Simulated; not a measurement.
Clean, relaxed (100) surface of SiRu, space group Pm-3m (No. 221) (top face towards +c; atoms held fixed, by place in the list: 1, 2, 3):

```xyz
6
Lattice="2.9095 0.0000 0.0000 0.0000 2.9095 0.0000 0.0000 0.0000 24.2738" Properties=species:S:1:pos:R:3 pbc="T T T"
Si    1.4548    1.4548    8.5000
Ru    0.0000    0.0000    9.9548
Si    1.4548    1.4548   11.4095
Ru    0.0000    0.0000   12.8025
Si    1.4548    1.4548   14.3853
Ru    0.0000    0.0000   15.5946
```

These are results of an electronic-structure code, DFT PBEsol, scalar-relativistic, plane waves, PAW, not measurements. Plane waves to 420 eV, a k mesh through Γ of 10×10×1 on the computed 6-atom cell and Gaussian smearing (0.10 eV); no spin polarisation. The cell repeats along c with a dipole correction in the vacuum.

E_ads counts from the clean slab and the free adsorbate (spin-polarised where it has unpaired electrons); negative means bound. With the adsorbate the cell is lengthened along c to keep the vacuum.

Problem. O (atom) is put at the bridge (Ru-Ru) at (0.00, 0.50) site, one adsorbate per 8.5 Å². What structure does it relax to?

Solution. E_ads = -5.35 eV. Contacts: O–Ru 1.94 Å.

```yaml
crystal:
  lattice:
    - [2.90951, 0.00000, 0.00000]
    - [0.00000, 2.90951, 0.00000]
    - [0.00000, 0.00000, 26.27377]
  atoms:
    - { symbol: Si, position: [0.50000, 0.50000, 0.32352] }
    - { symbol: Ru, position: [0.00000, 0.00000, 0.37889] }
    - { symbol: Si, position: [0.50000, 0.50000, 0.43425] }
    - { symbol: Ru, position: [0.00000, 0.00000, 0.48959] }
    - { symbol: Si, position: [0.50000, 0.50000, 0.54515] }
    - { symbol: Ru, position: [0.00000, 0.00000, 0.59877] }
    - { symbol: O, position: [0.00000, 0.50000, 0.64751] }
```

Each end is the local minimum or symmetric point that its start leads to. The slab is only 7.3 Å thick, so the energies aren't converged with thickness.

For at least one of the starts the bottom face's work function also shifts by over 0.1 eV: the slab is too thin to screen the adsorbate, so the work functions aren't converged with thickness.

Spin polarisation was left out, and a magnetic state may lie lower.

Wall times, where recorded: PBEsol cell relaxation (2 atoms), 11 s on one thread; PBEsol single point, 2.3 min on 4 threads; PBEsol relaxation (4 runs, 6 to 7 atoms), 88 s to 3.5 min each on one thread. The processor wasn't recorded. Launch command of the longest: `dft run input.yaml --threads 1 --pin off --max-ram 3072MiB --backend cpu --events-out ev --progress --plain --runs-dir out`. The times give a sense of scale, and aren't a controlled comparison. The program was a development build.
